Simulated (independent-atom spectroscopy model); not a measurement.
# X-ray reflectivity of Au / SiO₂

Simulated: specular X-ray reflectivity by Parratt recursion with Névot-Croce roughness and Henke factors; no beam divergence or background; θ is the grazing angle of incidence, not 2θ. Photon energy 8047.8 eV; layers from the top.

| layer | density (g/cm³) | thickness (nm) | roughness of its top (nm) |
| --- | --- | --- | --- |
| Au | 19.28 | 2.18 | 0.73 |
| SiO₂ | 2.2 | substrate | 0.73 |

(θ (°), log₁₀ R): (0.100, -0.02), (0.150, -0.04), (0.200, -0.06), (0.250, -0.24), (0.300, -0.37), (0.350, -0.48), (0.400, -0.59), (0.450, -0.70), (0.500, -0.81), (0.550, -0.92), (0.600, -1.03), (0.650, -1.14), (0.700, -1.26), (0.750, -1.37), (0.800, -1.48), (0.850, -1.60), (0.900, -1.72), (0.950, -1.85), (1.000, -1.97), (1.050, -2.10), (1.100, -2.23), (1.150, -2.37), (1.200, -2.51), (1.250, -2.66), (1.300, -2.81), (1.350, -2.96), (1.400, -3.12), (1.450, -3.29), (1.500, -3.47), (1.550, -3.65), (1.600, -3.85), (1.650, -4.05), (1.700, -4.27), (1.750, -4.50), (1.800, -4.75), (1.850, -5.03), (1.900, -5.34), (1.950, -5.69), (2.000, -6.11), (2.050, -6.63)

The reflectivity stays below one half from 0.3° on. Away from its ends the grid shows no minima deeper than 0.02 in log₁₀ R, and log₁₀ R is -6.6 at 2.05°.
